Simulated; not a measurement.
**Stress against strain in LuHg**

```xyz
2
Lattice="3.6070 0.0000 0.0000 0.0000 3.6070 0.0000 0.0000 0.0000 3.6070" Properties=species:S:1:pos:R:3 pbc="T T T"
Lu    1.8035    1.8035    1.8035
Hg    0.0000    0.0000    0.0000
```

Atom numbers follow the list: Lu1, Hg2.

The conventional cell has a = 3.607 Å, b = 3.607 Å, c = 3.607 Å, α = 90.00°, β = 90.00°, γ = 90.00°. Around Lu (atom 1) lie 8 Hg at 3.12 Å. Hg (atom 2) is surrounded by 8 Lu at 3.12 Å.

The geometry is COD entry 1523433, unchecked; take it as a test cell.

Spin–orbit coupling is left out, though it moves levels of the heavy atoms by tenths of an eV or more.

Level of theory: DFT, LDA, all-electron LAPW, scalar-relativistic.

Numerical set-up: a Γ-centred 10×10×10 k mesh, Fermi–Dirac smearing of 0.05 eV, basis error target 0.25 meV/atom, no spin polarisation.

The strain is applied along the Cartesian axes of the cell as listed (the other components stay zero). Fractional coordinates are held (clamped ions).

σ is the change of stress from the unstrained cell, whose pressure is -4.17 GPa (positive in compression); in σ tension is positive, so slopes are stress–strain coefficients at that pressure. In a metal the k mesh adds noise.

Only quantities that a quadratic follows smoothly over the whole series are listed; rougher ones are left out.

```csv
εzz,σzz (GPa),σxx (GPa)
-0.0200,-2.12,-1.17
0.0000,0.00,0.00
0.0100,0.99,0.53
0.0200,1.90,1.04
```

Q: Fit the series and read off the stiffness at zero strain.

A: Least-squares fits y = p0 + p1 x + p2 x² to the rows give σzz (GPa): p1 = 101, p2 = -290; σxx (GPa): p1 = 55.2, p2 = -160. So C11 = 101 GPa and C12 = 55 GPa, which gives B = (C11 + 2 C12)/3 = 70 GPa.

Q: One run, at εzz = -0.0100, is withheld. Predict its row.

A: The fits give -1.03, -0.57; the run gave -1.04, -0.57.

Run times: 5 timed runs behind this (inputs of 2 atoms) took 29 s to 1.8 min of wall time each (median 91 s), on one thread of Arm Neoverse V1 or Intel Xeon 6975P-C (Granite Rapids). Launch command: `dft run input.yaml --threads 1 --pin off --max-ram 3072MiB --backend cpu --events-out ev --progress --plain --runs-dir out`. The hosts were shared, and the program was a development build.
